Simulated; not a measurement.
SnS:
```cif
data_S4Sn4
_chemical_formula_sum 'Sn4 S4'
_space_group_name_H-M_alt 'Pnma'
_space_group_IT_number 62
_space_group_name_Hall '-P 2ac 2n'
_cell_length_a 11.41142
_cell_length_b 3.95882
_cell_length_c 4.52686
_cell_angle_alpha 90.000
_cell_angle_beta 90.000
_cell_angle_gamma 90.000
loop_
_atom_site_label
_atom_site_type_symbol
_atom_site_symmetry_multiplicity
_atom_site_Wyckoff_symbol
_atom_site_fract_x
_atom_site_fract_y
_atom_site_fract_z
_atom_site_occupancy
Sn1 Sn 4 c 0.12258 0.25000 0.13888 1
S1 S 4 c 0.34801 0.25000 0.01784 1
```

Relaxed at zero pressure with the unnamed program at the r²SCAN+D4 level (PAW).

The volume is lowered by 3 % and shape and atoms relax at that volume. What pressure results, and how do the axes share the change?

2.0 GPa; a -0.8 %, b -0.1 %, c -2.1 %; the energy rises by 5 meV/atom.

Give the new structure.


Space group Pnma (No. 62); a = 11.3167 Å, b = 3.9548 Å, c = 4.4323 Å, α = β = γ = 90.00°

```
atom  site  symmetry       x       y       z
----  ----  --------  ------  ------  ------
Sn      4c       .m.  0.1223  0.2500  0.1378
S       4c       .m.  0.3494  0.2500  0.0235
```

The phase is kept; no other phase was compared at this pressure.

The r²SCAN+D4 relaxation kept the symmetry of its start; of distortions, only those at the zone centre were tested. Scalar-relativistic: spin–orbit coupling is off unless named, which matters more the heavier the elements.

Potentials: the later of the program's two PAW sets.
